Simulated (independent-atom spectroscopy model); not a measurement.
Simulated without chemical shifts from Dirac-Slater cross sections, dipole angular factors and TPP-2M paths; analyser transmission is flat. The TPP-2M gap parameter is 1.1 eV. Listed are full shells bound by more than 14 eV, with kinetic energy above 150 eV and area above 1 % of the strongest (a doublet is listed only if both partners pass the cuts on binding and kinetic energy, and then whole if its stronger partner passes 1 %); Auger lines and the 2s levels of N, O and F are left out, and shallow levels are bands in real solids. Conditions: photon energy 1486.7 eV, 45° between source and analyser; density 6.9 g/cm³.

Task: Every element of the compound shows at least one peak. Which elements are present, and in what ratio?

```csv
binding energy (eV),relative intensity
35.5,15.2
37.6,7.9
54.6,51.6
55.5,35.4
63.2,7.3
160.7,100.0
166.5,51.9
227.9,94.7
229.6,43.3
231.1,65.0
394.0,86.1
411.6,43.6
506.3,29.9
```

In this model the signal per atom, relative to the largest, is 1.00 for the peak at 227.9, 0.528 for the peak at 160.7.

Result: MoSe₂. Assignments: 35.5 Mo 4p3/2, 37.6 Mo 4p1/2, 54.6 Se 3d5/2, 55.5 Se 3d3/2, 63.2 Mo 4s, 160.7 Se 3p3/2, 166.5 Se 3p1/2, 227.9 Mo 3d5/2, 229.6 Se 3s, 231.1 Mo 3d3/2, 394.0 Mo 3p3/2, 411.6 Mo 3p1/2, 506.3 Mo 3s. Intensity over signal per atom gives Mo 94.7/1.00 ≈ 95, Se 100.0/0.528 ≈ 190, in the ratio 1 : 2.
